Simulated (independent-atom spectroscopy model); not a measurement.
**Nd₃AlFeS₇: ion backscattering**

Material: Nd₃AlFeS₇, density 4.718 g/cm³ (from a DFT-relaxed cell). Simulated ion backscattering from a thin film (Rutherford cross sections with L'Ecuyer screening, mean atomic weights, no energy loss or resonances); ideal resolution, and atoms about as light as the ion give no peak.

Input settings:

```yaml
task: "rbs"
elements: ["Nd", "Al", "Fe", "S"]
counts: [3, 1, 1, 7]
density: 4.718   # g/cm^3
ion: "Li"
ion_energy: 2.0   # MeV
scattering_angle: 170   # deg
```

Conditions: 2 MeV ⁷Li ions, scattering angle 170°.

```
energy (keV)  assignment  relative intensity  kinematic factor  cross section (b/sr)
         695          Al                 1.4            0.3476                 0.435
         827           S                15.4            0.4135                 0.686
        1211          Fe                 6.2            0.6057                  1.93
        1649          Nd               100.0            0.8243                  10.4
```
